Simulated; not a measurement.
W2N (P4/mmm), relaxed with PBEsol (plane waves, PAW): a = 2.957 Å, b = 2.957 Å, c = 4.150 Å, α = 90.00°, β = 90.00°, γ = 90.00°.

| Quantity | Result |
|---|---|
| ΔH_f (eV/atom) | -0.14 |
| B₀ by P(V) fit (GPa) | 366 |

### Question
The same phase is relaxed and computed with PBE in the same code. What are the cell and these values now?

### Answer
a = 2.9844 Å, b = 2.9844 Å, c = 4.1871 Å, α = 90.00°, β = 90.00°, γ = 90.00°.

* **ΔH_f (eV/atom)**: 0.01
* **B₀ by P(V) fit (GPa)**: 339

Constructed cells (a structure type filled with these elements, in neither database checked): W2N, P4/mmm (W on 1a, W on 1d, N on 1c). All cells were relaxed under the symmetry of their starts (and spin orders); stability against distortions was not tested throughout. Rows with no word on spin ran without spin polarisation. Scalar-relativistic: spin–orbit coupling is off unless named, which matters more the heavier the elements.

Potentials: the later of the program's two PAW sets.

The program is a plane-wave DFT code.

Formation energies count from the lowest solids of the elements computed at the same level, not from gases.
